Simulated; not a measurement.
MoSe2 (2H-MoS2 type, space group P6_3/mmc)

```yaml
crystal:
  lattice:
    - [3.22780, 0.00000, 0.00000]
    - [-1.61390, 2.79535, 0.00000]
    - [0.00000, 0.00000, 12.34694]
  atoms:
    - { symbol: Mo, position: [0.33333, 0.66667, 0.25000] }
    - { symbol: Mo, position: [0.66667, 0.33333, 0.75000] }
    - { symbol: Se, position: [0.33333, 0.66667, 0.61470] }
    - { symbol: Se, position: [0.66667, 0.33333, 0.11470] }
    - { symbol: Se, position: [0.66667, 0.33333, 0.38530] }
    - { symbol: Se, position: [0.33333, 0.66667, 0.88530] }
```

Two-dimensional scan of atom 6 (Se, nearest neighbour Mo at 2.503 Å; its periodic images, 3.2 Å or more away, move with it): u runs along (1.000, 0.000, 0.000), v along (0.000, 0.000, 1.000) (Cartesian). Cell and other atoms are fixed.

These are PBEsol-D3(BJ) (plane waves to 420 eV, PAW, scalar-relativistic) values and carry that method's errors. k mesh 9×9×3 (Γ-centred), Fermi-Dirac smearing 0.05 eV. Energies are smeared free energies. Points where atoms come too close for the PAW data are left out (x in tables, blank in figures). As the smearing reaches across the gap at some points, energies and forces of such displacements shift with the k mesh and the smearing. Fu and Fv are the components of the force on the atom. MoSe2 is run without spin polarisation. MoSe2 was relaxed with its symmetry unable to fall. The zero of ΔE is the undisplaced structure. Axes are in Å.

ΔE (meV/cell), with u across and v down:

```tsv
v \ u	-0.830	-0.553	-0.277	0.000	0.277	0.553	0.830
-0.830	x	x	x	x	x	x	x
-0.553	x	x	x	3294	x	x	x
-0.277	x	x	1404	757	1404	x	x
0.000	2593	1304	340	0	340	1304	2593
0.277	1741	1140	665	494	665	1140	1741
0.553	2143	1861	1644	1566	1644	1861	2143
0.830	3114	2952	2858	2833	2858	2952	3114
```

Fv (eV/Å), with u across and v down:

| v \ u | -0.830 | -0.553 | -0.277 | 0.000 | 0.277 | 0.553 | 0.830 |
|---|---|---|---|---|---|---|---|
| -0.830 | x | x | x | x | x | x | x |
| -0.553 | x | x | x | 12.10 | x | x | x |
| -0.277 | x | x | 7.40 | 5.95 | 7.40 | x | x |
| 0.000 | 6.73 | 3.20 | 0.81 | 0.00 | 0.81 | 3.20 | 6.73 |
| 0.277 | 0.22 | -1.45 | -2.71 | -3.16 | -2.71 | -1.45 | 0.22 |
| 0.553 | -2.71 | -3.45 | -4.10 | -4.36 | -4.10 | -3.45 | -2.71 |
| 0.830 | -4.29 | -4.43 | -4.69 | -4.83 | -4.69 | -4.43 | -4.29 |

Read from the data:

- Lowest place on the grid: u = 0.000 Å, v = 0.000 Å (0 meV/cell)

(A displaced cell: forces are minus the slopes of the energy, force constants its curvatures, and phonons follow from these.)
